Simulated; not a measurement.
LaB6 (Pm-3m), relaxed and computed with several functionals (plane waves, PAW).

| functional | a (Å) | ΔH_f (eV/atom) | B₀ by P(V) fit (GPa) |
|---|---|---|---|
| PBE | 4.155 | -0.56 | 174 |
| PBEsol | 4.130 | -0.56 | 180 |
| r²SCAN | 4.153 | -0.63 | 180 |

All cells were relaxed under the symmetry of their starts (and spin orders); stability against distortions was not tested throughout. Scalar-relativistic: spin–orbit coupling is off unless named, which matters more the heavier the elements.

Potentials: the later of the program's two PAW sets.

The program is a plane-wave DFT code.

Formation energies count from the lowest solids of the elements computed at the same level, not from gases.
